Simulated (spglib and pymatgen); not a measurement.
## Mg$_{2}$NF in I4₁/amd

Space group I4₁/amd, origin choice 1 (No. 141); a = 4.1746 Å, b = 4.1746 Å, c = 10.0607 Å, α = 90.00°, β = 90.00°, γ = 90.00°

```json
[
 {"atom": "Mg", "site": "8e", "symmetry": "2mm.", "x": "0.0000", "y": "0.0000", "z": "0.2124"},
 {"atom": "N", "site": "4a", "symmetry": "-4m2", "x": "0.0000", "y": "0.0000", "z": "0.0000"},
 {"atom": "F", "site": "4b", "symmetry": "-4m2", "x": "0.0000", "y": "0.0000", "z": "0.5000"}
]
```

### Question
How many optical modes are there at Γ, of which symmetry, and which show in IR and Raman spectra?

### Answer
Point group 4/mmm, 8 atoms in the primitive cell, 24 modes. Γ = A1g + 3B1g + 4Eg + 3A2u + B2u + 4Eu. Acoustic: A2u + Eu. IR active: 2A2u + 3Eu. Raman active: A1g + 3B1g + 4Eg. Silent: B2u. (Labels as in phonopy's character tables, standard setting.)

Coordinates from mp-7589 of the Materials Project (computed, not measured). Worked out with spglib and pymatgen to 0.01 Å.
